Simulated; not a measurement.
Given:

GaNi3N:
Space group Pm-3m (No. 221); a = b = c = 3.7303 Å, α = β = γ = 90.00°

```json
[
 {"atom": "Ga", "site": "1a", "symmetry": "m-3m", "x": "0.0000", "y": "0.0000", "z": "0.0000"},
 {"atom": "N", "site": "1b", "symmetry": "m-3m", "x": "0.5000", "y": "0.5000", "z": "0.5000"},
 {"atom": "Ni", "site": "3c", "symmetry": "4/mm.m", "x": "0.0000", "y": "0.5000", "z": "0.5000"}
]
```

This is the PBEsol-relaxed structure.

All from DFT-PBEsol with PAW potentials, unless another level is named. Estimate the electronic character.

metallic (no gap).

Predict the density of states at the Fermi level.

0.35 states/eV per atom (mean over ±0.08 eV).

Predict the formation energy from the elements (no fitted shifts).

-0.21 eV/atom.

What about the gap with spin–orbit coupling?

none (metallic).

A made-up cell: these elements were put on the sites of a structure type; neither database checked (COD, Materials Project) lists it. Its standing as an ambient phase is unchecked. The PBEsol relaxation kept the symmetry of its start; phonons show weakly imaginary modes. The workflow began spin-polarised and lost its moments. The references are the lowest solids computed at this level, not always the standard phases (solids in place of the gases). Spin–orbit coupling is left out wherever it is not named.

Potentials: the later of the program's two PAW sets.
